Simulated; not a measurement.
Mg$_{2}$H$_{6}$Os in space group Fm-3m (No. 225; Mg on 8c, H on 24e, Os on 4a) under volume change, PBEsol in a plane-wave PAW code, shape and atoms relaxed at each volume.

```json
[
 {"V (Å³/atom)": "7.328", "E − E(relaxed) (meV/atom)": "19.7", "P (GPa)": "9.41", "gap on the k-mesh (eV)": "3.36"},
 {"V (Å³/atom)": "7.570", "E − E(relaxed) (meV/atom)": "8.3", "P (GPa)": "5.78", "gap on the k-mesh (eV)": "3.32"},
 {"V (Å³/atom)": "7.812", "E − E(relaxed) (meV/atom)": "[?]", "P (GPa)": "[?]", "gap on the k-mesh (eV)": "[?]"},
 {"V (Å³/atom)": "8.053", "E − E(relaxed) (meV/atom)": "0.0", "P (GPa)": "0.02", "gap on the k-mesh (eV)": "3.26"},
 {"V (Å³/atom)": "8.295", "E − E(relaxed) (meV/atom)": "1.8", "P (GPa)": "-2.27", "gap on the k-mesh (eV)": "3.22"},
 {"V (Å³/atom)": "8.536", "E − E(relaxed) (meV/atom)": "[?]", "P (GPa)": "[?]", "gap on the k-mesh (eV)": "[?]"},
 {"V (Å³/atom)": "8.778", "E − E(relaxed) (meV/atom)": "14.5", "P (GPa)": "-5.97", "gap on the k-mesh (eV)": "3.16"}
]
```

Task: Complete the blanks.

Result: 
- 7.812, E − E(relaxed) (meV/atom): 2.0
- 7.812, P (GPa): 2.70
- 7.812, gap on the k-mesh (eV): 3.29
- 8.536, E − E(relaxed) (meV/atom): 6.7
- 8.536, P (GPa): -4.27
- 8.536, gap on the k-mesh (eV): 3.19

Task: What does a third-order Birch–Murnaghan fit give for V₀, B₀ and B′?

Result: V₀ = 8.06 Å³/atom, B₀ = 82.4 GPa, B′ = 4.0.

Task: How does the gap respond to pressure near equilibrium?

Result: dE_g/d ln V ≈ -1.1 eV, so dE_g/dP = −(dE_g/d ln V)/B₀ ≈ 13 meV/GPa (for the gap sampled on this mesh).

The first step of the workflow began from a Materials Project structure, measured or hypothetical; the Crystallography Open Database copy checked does not list it. Its standing as an ambient phase is unchecked. Symmetry was held in the PBEsol relaxation; whether a distortion lowers the energy is not shown. No spin polarisation was allowed. Spin–orbit coupling is left out wherever it is not named.

Potentials: the later of the program's two PAW sets.
